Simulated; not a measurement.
Crystals of one structure type (wurtzite) and one family of elements, relaxed and computed with plane-wave PAW r²SCAN.

```tsv
crystal	V (Å³/atom)	gap (eV)
BN	5.90	5.75
AlN	10.40	4.88
BAs	13.67	?
GaP	20.25	1.74
InP	25.76	1.10
InAs	28.49	0.14
GaSb	28.81	0.41
```

Problem. Fit a straight line to E_g against V and predict the withheld value.

Solution. Least squares on the 6 shown rows: E_g = -0.244 × V + (7.201), with a scatter of 0.26. For BAs this gives 3.87. The run itself gave 1.33, outside the scatter: the line misses something about this case.

Not the usual ambient phase: BN, wurtzite; BAs, wurtzite; GaP, wurtzite; InP, wurtzite; InAs, wurtzite; GaSb, wurtzite. All cells were relaxed under the symmetry of their starts (and spin orders); stability against distortions was not tested throughout. Spin–orbit coupling is left out wherever it is not named.

Potentials: the later of the program's two PAW sets.
